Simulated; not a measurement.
Q: LaBi (rock salt, Fm-3m) is relaxed with plane-wave PAW r²SCAN. What lattice parameters of the conventional cell result?

A: a = 6.662 Å.

The first step of the workflow began from a Materials Project structure, measured or hypothetical; the Crystallography Open Database files this formula in space group No. 225, but the cells were not matched. Whether it is the stable phase at ambient conditions was not checked. The cell was relaxed with r²SCAN under the symmetry of its start; its stability against distortions is not shown here. Scalar-relativistic: spin–orbit coupling is off unless named, which matters more the heavier the elements.

Potentials: the later of the program's two PAW sets.
